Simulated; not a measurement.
A starting guess for YSi:

```yaml
crystal:
  lattice:
    - [3.51626, 0.00000, 0.00000]
    - [0.00000, 3.51626, 0.00000]
    - [0.00000, 0.00000, 3.51626]
  atoms:
    - { symbol: Y, position: [0.00000, 0.00000, 0.00000] }
    - { symbol: Si, position: [0.50000, 0.50000, 0.50000] }
```

Task: What pressure does plane-wave PAW PBE find here?

Result: 1.2 GPa.

Task: Cell and atoms are relaxed under the start's symmetry. What changes?

Result: The volume grows by 1.6 % and the energy changes by -1 meV/atom; space group Pm-3m. Structure at the end of this first relaxation, on a coarse k-mesh:
```yaml
crystal:
  lattice:
    - [3.53454, 0.00000, 0.00000]
    - [0.00000, 3.53454, 0.00000]
    - [0.00000, 0.00000, 3.53454]
  atoms:
    - { symbol: Y, position: [0.00000, 0.00000, 0.00000] }
    - { symbol: Si, position: [0.50000, 0.50000, 0.50000] }
```

The cell is a constructed one: a structure type filled with these elements; neither database checked (COD, Materials Project) lists it. Whether it is the stable phase at ambient conditions was not checked. Symmetry was held in the PBE relaxation; whether a distortion lowers the energy is not shown. No spin polarisation was allowed.

Potentials: the earlier of the program's two PAW sets.
